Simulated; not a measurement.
Input:

TiRh:
```xyz
2
Lattice="2.9656 0.0000 0.0000 0.0000 2.9656 0.0000 0.0000 0.0000 3.4074" Properties=species:S:1:pos:R:3 pbc="T T T"
Ti     1.4828     1.4828     1.7037
Rh     0.0000     0.0000     0.0000
```

This is the PBE-relaxed structure. x, y and z are the axes in which the lattice vectors are written.

Problem. All from plane-wave PAW PBE, unless another level is named. Estimate the highest zone-centre frequency.

Solution. 5.62 THz.

Problem. What about the Poisson's ratio?

Solution. 0.37.

Problem. What about the elastic constants (relaxed ions, GPa)?

Solution. C11 = 267, C12 = 132, C13 = 165, C33 = 253, C44 = 55.1, C66 = 47.3.

Space group P4/mmm (L1₀ or tetragonal B2). The workflow started from a Materials Project entry (that database holds measured and hypothetical structures alike); the Crystallography Open Database files this formula in space group No. 123, but the cells were not matched. Its standing as an ambient phase is unchecked. The cell was relaxed with PBE under the symmetry of its start; of distortions, only those at the zone centre were tested. No spin polarisation was allowed. As this level gives no gap, shear constants depend on the k-mesh and smearing (Fermi–Dirac, 0.1 eV here). As this level gives no gap, phonon frequencies hold no LO–TO term and depend on the k-mesh and smearing (Fermi–Dirac, 0.1 eV here).

Potentials: the later of the program's two PAW sets.
